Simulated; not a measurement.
## Na4BeP2, settings compared

The command:

```bash
dft run input.yaml --threads 1 --pin off --max-ram 2560MiB --backend cpu --events-out ev --progress --plain --runs-dir out
```

input.yaml:

```yaml
crystal:
  lattice:
    - [4.893036, 0.0, 0.0]
    - [-2.446518, 4.237493, 0.0]
    - [0.0, -2.824993, 7.335464]
  atoms:
    - { symbol: P, position: [0.07885, 0.1577, 0.23655] }
    - { symbol: P, position: [0.92115, 0.8423, 0.76345] }
    - { symbol: Na, position: [0.37662, 0.75324, 0.12986] }
    - { symbol: Na, position: [0.62338, 0.24676, 0.87014] }
    - { symbol: Na, position: [0.20862, 0.41724, 0.62586] }
    - { symbol: Na, position: [0.79138, 0.58276, 0.37414] }
    - { symbol: Be, position: [0.0, 0.0, 0.0] }
  symmetry: { tolerance: 0.0003 }
kpoints:
  mp_grid: { grid: [5, 5, 5], shift: [0, 0, 0] }
magnetization:
  spin_polarized: false
scf:
  occupations: { method: fermi_dirac, width: 0.1113 }
hamiltonian:
  pseudopotentials: { kind: paw }
  xc: r2scan
basis:
  ecutwfc: 500
output:
  forces: true
  stress: true
  eigenvalues: true
```

Origin of the cell: a known structure type with other elements, at an estimated volume, so it need not be a known compound.

Output of this run (shortened):

```
SCF iter   1: F=—  HF=-7568.538503 eV  Δρ=7.09e-3  dr2=4.65e-2  dr2_τ=7.24e-2
SCF iter   2: F=—  HF=-7568.559283 eV  Δρ=2.43e-3  dr2=6.36e-3  dr2_τ=1.12e-3  defer=15
SCF iter   3: F=—  HF=-7568.559910 eV  Δρ=8.66e-4  dr2=8.73e-4  dr2_τ=9.90e-5  defer=15
SCF iter   4: F=—  HF=-7568.560235 eV  Δρ=3.06e-4  dr2=1.19e-4  dr2_τ=9.83e-6  defer=15
SCF iter   5: F=—  HF=-7568.560297 eV  Δρ=3.58e-5  dr2=3.34e-6  dr2_τ=1.70e-7  defer=15
SCF iter   6: F=—  HF=-7568.560344 eV  Δρ=1.11e-5  dr2=2.75e-7  dr2_τ=1.99e-8  defer=15
SCF iter   7: F=-7568.560344 eV  HF=-7568.560344 eV  Δρ=2.41e-6  dr2=7.25e-9  dr2_τ=8.12e-10
SCF 1 converged in 7 iterations: F = -7568.560344 eV  dr2 = 7.25e-9
SCF converged after 7 iterations
Free energy (F): -7568.560344 eV
Harris-Foulkes:  -7568.560344 eV  (|F-HF|=6.36e-9)
Internal energy: -7568.560198 eV  (E = F + TS)
E sigma→0 (E₀):  -7568.560271 eV
Entropy (-TS):   -0.000147 eV (-0.021 meV/atom)
Fermi energy:    4.074096 eV
--- Per-component energies (eV) ---
  E_band       = -926.402562
  E_kinetic    = 650.293025
  E_local      = -5605.832891  (includes V_loc(G=0)·N_el)
  E_nonlocal   = 538.914284
  E_hartree    = 2034.525223
  E_xc         = -285.180305
  E_vxc        = -376.146936  (∫ρ·V_xc dr)
  E_paw        = -2284.300625  (= ΣΔE_a)
  E_vpaw       = -229.065506  (= ΣTr[D̂ρ^β])
  E_aug_tail   = 0.000001  (compensation charges beyond the density's cutoff)
  E_vtau       = 26.385705  (kinetic-family band-sum trace: ∫τ·v_τ [+ j·A + Jᵃ·Aᵃ] dr)
  E_ewald      = -2616.680130
  E_core_change = -0.298780  (= ΣΔE_core)
  E_smearing   = -0.000147  (= −TS)
  Σ components = -7568.560344   (vs F -7568.560344, Δ=0.00e0)
--- Forces (eV/Å), atoms counted from 1 ---
  atom   1  P      0.000000     0.000001     5.295825
  atom   2  P      0.000000    -0.000001    -5.295825
  atom   3  Na    -0.000000     0.000000     0.122270
  atom   4  Na    -0.000000    -0.000000    -0.122270
  atom   5  Na     0.000000    -0.000000    -0.009405
  atom   6  Na     0.000000     0.000000     0.009405
  atom   7  Be    -0.000000     0.000000     0.000000
  max |Σ_I F_I| component: 4.63e-18 eV/Å
--- Stress (GPa, compression-positive) ---
       -0.326931       0.000000      -0.000000
        0.000000      -0.326931       0.000003
       -0.000000       0.000003      20.382276
  P = ⅓ Tr σ = 6.5761 GPa (65.761 kbar)
```

The same input was run again with these changes:

1. `basis.ecutrho_ratio` default → 8; `hamiltonian.xc` r2scan → rpbe
2. `kpoints.mp_grid.grid` [5, 5, 5] → [6, 6, 6]; `scf.mixing.algorithm` default → msr1; `scf.mixing.beta` default → 0.2; `scf.mixing.ndim` default → 8
3. `hamiltonian.dispersion` default → d3bjatm
4. `kpoints.mp_grid.kspacing` default → 0.3; `scf.max_iter` default → 50

| run | end | SCF iterations | P (GPa) | max force component (eV/Å) | moment (μB) | ΔE(σ→0) (meV/atom) |
| --- | --- | --- | --- | --- | --- | --- |
| base | converged | 7 | 6.58 | 5.296 | – | 0 |
| 1 | converged | 8 | 8.39 | 5.414 | – | – |
| 2 | converged | 9 | 6.58 | 5.297 | – | -0.14 |
| 3 | converged | 7 | 5.88 | 5.296 | – | – |
| 4 | input refused | 0 | – | – | – | – |

Energies are compared only where functional, datasets, charge and starting cell are the same.

Caveats of the base run: the given cell is far from equilibrium, with atoms too close or a volume far off.

Run 1: forces of this functional can be a tenth off on datasets made under PBE.

Time of the base run: 13 s on 1 thread of Arm Neoverse V1, with other jobs on the host, peak memory 0.72 GiB, from the program's own first density.
